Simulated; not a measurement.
Stress against strain in ZrHg3

```
CELL_PARAMETERS angstrom
4.36520 0.00000 0.00000
0.00000 4.36520 0.00000
0.00000 0.00000 4.36520
ATOMIC_POSITIONS crystal
Zr 0.00000 0.00000 0.00000
Hg 0.00000 0.50000 0.50000
Hg 0.50000 0.00000 0.50000
Hg 0.50000 0.50000 0.00000
```

Atoms are numbered in the order listed.

The cell is COD entry 1522700, as deposited and not checked against the literature; nothing was relaxed.

Spin–orbit coupling is left out, though it moves levels of the heavy atoms by tenths of an eV or more.

All numbers below come from an electronic-structure code, DFT, PBEsol, all-electron LAPW, scalar-relativistic.

The runs use a Γ-centred 8×8×8 k mesh, Fermi–Dirac smearing of 0.05 eV, basis error target 0.5 meV/atom, no spin polarisation.

The strain is applied along the Cartesian axes of the cell as listed (the other components stay zero). Fractional coordinates are held (clamped ions).

σ is the change of stress from the unstrained cell, whose pressure is -0.24 GPa (positive in compression); in σ tension is positive, so slopes are stress–strain coefficients at that pressure. In a metal the k mesh adds noise.

Only quantities that a quadratic follows smoothly over the whole series are listed; rougher ones are left out.

| εzz | σzz (GPa) | σxx (GPa) |
| --- | --- | --- |
| -0.0200 | -2.14 | -2.17 |
| 0.0000 | 0.00 | 0.00 |
| 0.0100 | 0.95 | 0.99 |
| 0.0200 | 1.96 | 1.84 |

**Question.** Fit the series and read off the stiffness at zero strain.

**Answer.** Least-squares fits y = p0 + p1 x + p2 x² to the rows give σzz (GPa): p1 = 102, p2 = -180; σxx (GPa): p1 = 100, p2 = -440. So C11 = 102 GPa and C12 = 100 GPa, which gives B = (C11 + 2 C12)/3 = 101 GPa.

**Question.** One run, at εzz = -0.0100, is withheld. Predict its row.

**Answer.** The fits give -1.06, -1.04; the run gave -0.99, -1.07.

Time and hardware: 5 timed runs behind this (inputs of 4 atoms) took 3.2 to 3.7 min of wall time each (median 3.6 min), on one thread of Arm Neoverse V1. Launch command: `dft run input.yaml --threads 1 --pin off --max-ram 4096MiB --backend cpu --events-out ev --progress --plain --runs-dir out`. The hosts were shared with other jobs. The program was a development build.
